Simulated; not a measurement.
With LDA in a plane-wave PAW code, AuBr in the tetragonal phase (I4_1/amd; Au on 8c, Br on 8e) relaxes to a = 6.834 Å, c = 8.834 Å. Au has 2 nearest neighbours from 2.39 Å (linear); Br has 2 nearest neighbours from 2.39 Å (bent). Against the elements it lies at 0.027 eV/atom, with no fitted shifts.

The Kohn–Sham gap is 1.20 eV (direct). The valence maximum lies at Γ and the conduction minimum at Γ. Electrons at the band edge weigh 0.091, 0.15, 0.15 mₑ (principal values). The hole mass is 0.094, 2.2, 2.2 mₑ (principal values).

An equation-of-state fit gives a bulk modulus of 22.2 GPa.

The workflow started from an entry of the Crystallography Open Database (COD), which files this formula under 2 space groups. Its standing as an ambient phase is unchecked. The LDA relaxation kept the symmetry of its start; whether a distortion lowers the energy is not shown. The references are the lowest solids computed at this level, not always the standard phases. Scalar-relativistic: spin–orbit coupling is off unless named, which matters more the heavier the elements.

Potentials: the later of the program's two PAW sets.
